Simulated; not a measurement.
## Quadrupolar parameters in Cd₅B₃ClO₉

The cell is a COD entry whose atoms were relaxed with PBE, the cell held.

```
Cd B Cl O
1.0
     4.08600   -8.03050    0.00000
     4.08600    8.03050    0.00000
    -0.56107    0.00000    3.42849
Cd B Cl O
5 3 1 9
Direct
  0.99037 0.73423 0.56639
  0.73423 0.99037 0.56639
  0.31139 0.66300 0.91232
  0.66300 0.31139 0.91232
  0.28718 0.28718 0.31012
  0.62106 0.62106 0.97379
  0.97209 0.36890 0.33700
  0.36890 0.97209 0.33700
  0.04918 0.04918 0.71162
  0.77602 0.62357 0.01946
  0.62357 0.77602 0.01946
  0.45019 0.45019 0.87434
  0.16190 0.45530 0.34660
  0.45530 0.16190 0.34660
  0.19657 0.83595 0.12526
  0.83595 0.19657 0.12526
  0.91209 0.45345 0.55521
  0.45345 0.91209 0.55521
```

Sites (sets of like atoms) are named by element and the number of their first atom in this list.

Computed with an electronic-structure code: DFT, r2SCAN, plane waves and PAW, scalar-relativistic, 500 eV cutoff, Γ-centred 4×4×7 k-points, Fermi–Dirac smearing 0.02 eV.

C_Q = eQV_zz/h, which is 24.18 MHz for Q = 1 b and V_zz = 10²¹ V/m²; η = (V_xx − V_yy)/V_zz. Directions are in the Cartesian axes of the cell vectors above, for the atom listed; none is given where the gradient is under 0.02 or η is above 0.95.

| site | first atom | first shell | V_zz (10²¹ V/m²) | η | direction of V_zz (x, y, z) |
| --- | --- | --- | --- | --- | --- |
| Cd1 | 1 | 5 O at 2.19–2.37 Å, 1 Cl at 2.56 Å | 4.41 | 0.35 | -0.60 0.80 0.09 |
| Cd3 | 3 | 5 O at 2.30–2.43 Å; also 1 O at 2.67 Å | -3.83 | 0.97 | – |
| Cd5 | 5 | 4 O at 2.17–2.36 Å, 2 Cl at 2.57–2.61 Å | -4.69 | 0.03 | -0.33 0.00 0.94 |
| B6 | 6 | 3 O at 1.38 Å | 2.76 | 0.09 | -0.25 0.00 0.97 |
| B7 | 7 | 3 O at 1.38–1.40 Å | 2.74 | 0.05 | -0.38 -0.50 0.78 |
| Cl | 9 | 4 Cd at 2.56–2.61 Å | 4.36 | 0.61 | 0.95 0.00 0.30 |
| O10 | 10 | 1 B at 1.38 Å, 3 Cd at 2.29–2.37 Å | -5.14 | 0.74 | 0.89 0.41 0.19 |
| O12 | 12 | 1 B at 1.38 Å, 2 Cd at 2.17–2.18 Å; also 2 Cd at 2.84 Å | -8.20 | 0.29 | 0.00 1.00 0.00 |
| O13 | 13 | 1 B at 1.40 Å, 3 Cd at 2.30–2.36 Å | -4.66 | 0.97 | – |
| O15 | 15 | 1 B at 1.38 Å, 3 Cd at 2.29–2.43 Å | -7.35 | 0.42 | 0.42 0.83 -0.37 |
| O17 | 17 | 1 B at 1.38 Å, 2 Cd at 2.19–2.34 Å; also 2 Cd at 2.67–3.01 Å | -5.34 | 0.88 | 0.78 -0.27 0.56 |

At B6, B7 and O12 V_zz stands upright on the plane through its three neighbours (within 1°) in each case.

Without spin–orbit coupling (the program notes it for Cd) the gradients can shift by some per cent, and by up to a factor of two, as the program warns. Where η is near 1 the sign of V_zz means little.

Time and hardware: the run behind this (18 atoms in its input) took 3.7 min (wall time) on one thread of Intel Xeon Platinum 8375C (Ice Lake). The command was `dft run input.yaml --threads 1 --pin off --max-ram 3072MiB --backend cpu --events-out ev --progress --plain --runs-dir out`. The host was shared, and the program was a development build.
